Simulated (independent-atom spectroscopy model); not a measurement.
**X-ray reflectivity of Ga₂O₃ / AlN / Ni / Pt / SrTiO₃**

Model calculation of the specular X-ray reflectivity by Parratt recursion with Névot-Croce roughness and Henke factors; no beam divergence or background; θ is the grazing angle of incidence, not 2θ. Photon energy 8047.8 eV; layers from the top.

```tsv
layer	density (g/cm³)	thickness (nm)	roughness of its top (nm)
Ga₂O₃	5.09	3.2	0.37
AlN	3.07	10.1	0.95
Ni	8.04	10.6	0.69
Pt	19.87	7.34	0.68
SrTiO₃	5.12	substrate	0.58
```

```tsv
θ (°)	log₁₀ R
0.08	0.00
0.11	-0.01
0.14	-0.01
0.17	-0.01
0.2	-0.02
0.23	-0.02
0.26	-0.03
0.29	-0.06
0.32	-0.12
0.35	-0.12
0.38	-0.08
0.41	-0.10
0.44	-0.23
0.47	-0.50
0.5	-0.35
0.53	-0.37
0.56	-0.52
0.59	-0.62
0.62	-0.63
0.65	-0.79
0.68	-1.25
0.71	-2.13
0.74	-1.87
0.77	-1.80
0.8	-2.24
0.83	-2.88
0.86	-2.55
0.89	-2.61
0.92	-2.64
0.95	-2.17
0.98	-1.93
1.01	-1.97
1.04	-2.29
1.07	-2.84
1.1	-2.73
1.13	-2.50
1.16	-2.58
1.19	-2.98
1.22	-3.46
1.25	-3.28
1.28	-3.28
1.31	-3.69
1.34	-3.82
1.37	-3.36
1.4	-3.28
1.43	-3.57
1.46	-4.09
1.49	-3.63
1.52	-3.36
1.55	-3.43
```

The reflectivity stays below one half from 0.47° on. Away from its ends the grid shows 9 minima deeper than 0.02 in log₁₀ R, and log₁₀ R is -3.4 at 1.55°.
